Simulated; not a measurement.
## From formation energies to a reaction energy: HfBr2F2

These are results of an electronic-structure code, DFT PBE, scalar-relativistic, plane waves, PAW, not measurements. All cells share a 420 eV cutoff and Γ-centred k meshes spaced at most about 0.3 Å⁻¹ (2π included). No spin polarisation.

The zero of energy is the elements' standard structures at the same level (F₂ as a molecule); no fitted shifts are applied. The references include crystalline Br.

These are static total energies at zero pressure. Weakly bound directions are ill-defined at this level, which has no dispersion term (HfBr2F2 P-3m1, HfBr4 Pa-3). These runs have no spin–orbit coupling, which can matter for Hf. The reference form of Br is held partly by dispersion forces, which this level lacks.

A trial structure of HfBr2F2 (reached from: MnH2O2 type (P-3m1); relaxed: space group P-3m1 (No. 164), a = 3.779 Å, c = 8.658 Å) has a formation energy of -2.031 eV/atom. At its composition the lowest mixture among the elements and 4 reference phases computed alike (others may be missing) consists of these:

```csv
phase,source,ΔE_f (eV/atom)
HfBr4 (Pa-3),Materials Project,-1.379
HfF4 (C2/c),Materials Project,-3.710
```

Question: Write the balanced decomposition and find its energy per atom, per formula unit and per mole of formula units.

Answer: Balancing Hf, Br and F gives 2 HfBr2F2 → HfBr4 + HfF4. The left side holds 10 atoms, and the products take 5/10 (HfBr4) and 5/10 (HfF4) of them. The mixture therefore lies at 5/10 × (-1.379) + 5/10 × (-3.710) = -2.545 eV/atom. The reaction energy is -2.545 − (-2.031) = -0.514 eV/atom. Times 5 atoms that is -2.570 eV per HfBr2F2, and times 96.485 it is -248 kJ per mole of HfBr2F2. Decomposition is downhill, so the trial structure is unstable against this mixture.
